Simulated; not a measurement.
Ti2NiS4:
```cif
data_NiS4Ti2
_chemical_formula_sum 'Ti2 Ni1 S4'
_space_group_name_H-M_alt 'P 1'
_space_group_IT_number 1
_cell_length_a 6.60210
_cell_length_b 6.60210
_cell_length_c 5.90034
_cell_angle_alpha 63.529
_cell_angle_beta 116.471
_cell_angle_gamma 150.060
loop_
_space_group_symop_operation_xyz
  'x, y, z'
loop_
_atom_site_label
_atom_site_type_symbol
_atom_site_fract_x
_atom_site_fract_y
_atom_site_fract_z
_atom_site_occupancy
Ti1 Ti 0.25743 0.74257 0.26399 1
Ti2 Ti 0.74257 0.25743 0.73601 1
Ni1 Ni 0.00000 0.00000 0.00000 1
S1 S 0.12009 0.87991 0.44717 1
S2 S 0.87991 0.12009 0.55283 1
S3 S 0.37574 0.62426 0.03820 1
S4 S 0.62426 0.37574 0.96180 1
```
The run is spin-polarised; directions of the spins, atom by atom: ↓ ↓ ↑ 0 0 0 0.

Relaxed with r²SCAN.

### Question
Which orbitals make up the states near the Fermi level in r²SCAN in a plane-wave PAW code?

### Answer
Within 0.5 eV of the Fermi level: Ti 3d 58 %, Ni 3d 23 %, S 3p 14 %. Projections are on Löwdin-orthogonalised atomic valence shells; empty p or d shells of many metals are not among them.

### Question
Tabulate the density of states.

### Answer
States/eV per cell of 7 atoms, in 0.25 eV bins, energy from the Fermi level.

```tsv
E (eV)	total	S 3p	Ti 3d	Ni 3d
-7.85	0.00	0.00	0.00	0.00
-7.60	0.01	0.01	0.00	0.00
-7.35	0.35	0.24	0.03	0.01
-7.10	1.28	0.88	0.11	0.03
-6.85	2.38	1.64	0.22	0.07
-6.60	4.20	2.94	0.44	0.10
-6.35	2.89	2.07	0.32	0.10
-6.10	3.78	2.82	0.35	0.23
-5.85	5.40	4.11	0.53	0.38
-5.60	4.77	3.54	0.53	0.37
-5.35	3.46	2.48	0.36	0.32
-5.10	4.12	2.77	0.45	0.64
-4.85	7.49	4.50	0.85	1.86
-4.60	6.20	4.30	0.79	0.81
-4.35	8.39	5.80	1.26	1.00
-4.10	7.08	4.82	1.13	0.84
-3.85	5.81	4.01	1.04	0.55
-3.60	6.87	4.54	1.47	0.63
-3.35	6.95	4.49	1.34	0.88
-3.10	5.18	3.32	0.78	0.89
-2.85	4.21	2.45	0.56	1.06
-2.60	3.58	1.83	0.47	1.15
-2.35	5.04	1.20	0.47	3.23
-2.10	6.76	1.24	0.53	4.81
-1.85	6.07	1.41	0.56	3.92
-1.60	7.50	1.54	0.65	5.10
-1.35	3.84	1.37	0.52	1.80
-1.10	2.44	0.96	0.39	0.97
-0.85	2.38	0.86	0.69	0.72
-0.60	2.62	0.39	1.27	0.83
-0.35	2.63	0.31	1.30	0.91
-0.10	2.53	0.32	1.44	0.65
0.15	2.51	0.36	1.66	0.35
0.40	5.01	0.77	3.01	0.93
0.65	6.01	0.85	4.09	0.77
0.90	6.26	0.91	4.38	0.69
1.15	6.86	0.89	5.31	0.42
1.40	7.20	0.94	5.67	0.31
1.65	8.06	0.96	6.60	0.25
1.90	4.30	0.38	3.74	0.03
2.15	2.07	0.26	1.67	0.02
2.40	4.19	1.00	2.59	0.09
2.65	8.05	2.24	4.80	0.17
2.90	6.18	1.90	3.51	0.14
3.15	5.28	1.60	2.92	0.13
3.40	4.63	1.30	2.64	0.07
3.65	2.49	0.68	1.43	0.02
3.90	0.70	0.18	0.41	0.00
4.15	0.06	0.01	0.01	0.00
4.40	0.42	0.06	0.06	0.00
4.65	0.61	0.09	0.07	0.00
```

Space group C2/m. The first step of the workflow began from a Materials Project structure, measured or hypothetical; the Crystallography Open Database copy checked does not list it. Whether it is the stable phase at ambient conditions was not checked. The r²SCAN relaxation kept the symmetry of its start, as lowered by the spin order; whether a distortion lowers the energy is not shown. Magnetic state: ferrimagnetic, the only order run, not a proven ground state. Other orbital occupations within this spin state were not tried. No Hubbard U is applied. The compound may be a true metal, but semilocal functionals without U, or a wrong spin order, can also close a gap.

Potentials: the later of the program's two PAW sets.
